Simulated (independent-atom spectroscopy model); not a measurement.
Calculated for a thin film: kinematic factor at the mean atomic weight, Rutherford cross section in the laboratory frame with L'Ecuyer screening, area = atoms × cross section. Energy loss, isotope splitting and nuclear resonances are left out, resolution is ideal, and atoms about as light as the ion give no peak. Conditions: 3 MeV ⁷Li ions, scattering angle 170°.

Problem. Which composition gives this spectrum?

| energy (keV) | relative intensity |
| --- | --- |
| 139 | 0.68 |
| 1862 | 15.3 |
| 2558 | 100.0 |

In this model the signal per atom, relative to the largest, is 0.00171 for the peak at 139, 0.153 for the peak at 1862, 1.00 for the peak at 2558.

A. Lu₂Ni₂₁B₆
B. Lu₃Ni₇B₂
C. Lu₂Ni₃B₆
D. LuNiB₄

Solution. D. Assignments: 139 B, 1862 Ni, 2558 Lu. Intensity over signal per atom gives B 0.68/0.00171 ≈ 400, Ni 15.3/0.153 ≈ 100, Lu 100.0/1.00 ≈ 100, in the ratio 4 : 1 : 1.
